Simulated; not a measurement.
CoPtAu:
```yaml
crystal:
  lattice:
    - [2.74888, 0.00000, 0.00000]
    - [-1.37444, 2.38060, 0.00000]
    - [0.00000, 0.00000, 6.61339]
  atoms:
    - { symbol: Co, position: [0.00000, 0.00000, 0.00697] }
    - { symbol: Pt, position: [0.33333, 0.66667, 0.31147] }
    - { symbol: Au, position: [0.66667, 0.33333, 0.68156] }
```
The run is spin-polarised; Co carries the main moment (↑, about 1.9 μB), Pt a small parallel one (about 0.3 μB) and Au almost none.

Relaxed with PBEsol. Special points in fractions of this cell's reciprocal vectors: Γ (0.000, 0.000, 0.000); M (0.500, 0.000, 0.000); K (0.333, 0.333, 0.000); A (0.000, 0.000, 0.500); L (0.500, 0.000, 0.500); H (0.333, 0.333, 0.500).

Problem. List the band energies nearest the Fermi level at these points for plane-wave PAW PBEsol.

Solution. In eV from the Fermi level; about four levels below and three above (degenerate sets whole), none deeper than 8.9 eV; points with the same levels are listed once.

| k | below | above |
|---|---|---|
| Γ ↑ | -1.82 -1.82 -1.00 -1.00 | 8.82 10.15 15.14 |
| M ↑ | -1.63 -1.27 -0.87 -0.80 | 0.14 0.94 1.38 |
| K ↑ | -1.99 -1.62 -1.35 -1.12 | 2.93 3.44 4.40 |
| A ↑ | -1.90 -1.90 -0.76 -0.76 -0.57 | 4.93 13.89 14.73 |
| L ↑ | -1.35 -1.23 -1.09 -0.88 | 0.13 1.46 2.46 |
| H ↑ | -1.88 -1.34 -1.22 -0.78 | 3.75 3.92 4.78 |
| Γ ↓ | -1.51 -1.51 -1.11 -0.35 -0.35 | 0.36 0.36 8.93 |
| M ↓ | -2.35 -2.08 -1.61 -1.40 | 0.22 0.22 0.53 |
| K ↓ | -0.80 -0.65 -0.17 -0.03 | 0.31 3.25 3.76 |
| A ↓ | -1.48 -0.51 -0.35 -0.35 | 0.53 0.53 5.29 |
| L ↓ | -1.93 -1.59 -0.94 -0.87 | 0.04 0.11 0.36 |
| H ↓ | -3.00 -0.75 -0.65 -0.18 | 0.21 0.46 4.25 |

Space group P3m1. The start of the workflow was typed in or built on a structure type; neither database checked (COD, Materials Project) lists it. Whether it is the stable phase at ambient conditions was not checked. Symmetry was held in the PBEsol relaxation; whether a distortion lowers the energy is not shown. Spin order of the final state: ferromagnetic, the only order run, not a proven ground state. Spin–orbit coupling is left out wherever it is not named.

Potentials: the later of the program's two PAW sets.
